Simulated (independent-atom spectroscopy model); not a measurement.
# X-ray reflectivity of C / SrTiO₃

Simulated: specular X-ray reflectivity by Parratt recursion with Névot-Croce roughness and Henke factors; no beam divergence or background; θ is the grazing angle of incidence, not 2θ. Photon energy 17479.3 eV; layers from the top.

```
 layer  density (g/cm³)  thickness (nm)  roughness of its top (nm)
     C             1.97            23.7                       0.14
SrTiO₃             5.12       substrate                       0.14
```

(θ (°), log₁₀ R): (0.070, 0.00), (0.090, 0.00), (0.110, -0.06), (0.130, -0.08), (0.150, -0.77), (0.170, -1.52), (0.190, -1.39), (0.210, -1.74), (0.230, -2.78), (0.250, -2.45), (0.270, -2.18), (0.290, -2.46), (0.310, -3.52), (0.330, -3.08), (0.350, -2.71), (0.370, -2.90), (0.390, -3.80), (0.410, -3.65), (0.430, -3.13), (0.450, -3.22), (0.470, -3.92), (0.490, -4.25), (0.510, -3.51), (0.530, -3.48), (0.550, -4.00), (0.570, -4.93), (0.590, -3.88), (0.610, -3.72), (0.630, -4.08), (0.650, -5.40), (0.670, -4.26), (0.690, -3.96), (0.710, -4.17), (0.730, -5.20), (0.750, -4.68), (0.770, -4.19), (0.790, -4.28), (0.810, -5.00), (0.830, -5.19), (0.850, -4.45), (0.870, -4.41), (0.890, -4.90), (0.910, -5.84), (0.930, -4.73), (0.950, -4.55), (0.970, -4.87), (0.990, -6.19), (1.010, -5.06), (1.030, -4.71), (1.050, -4.89)

The reflectivity stays below one half from 0.15° on. Away from its ends the grid shows 11 minima deeper than 0.02 in log₁₀ R, and log₁₀ R is -4.9 at 1.05°.
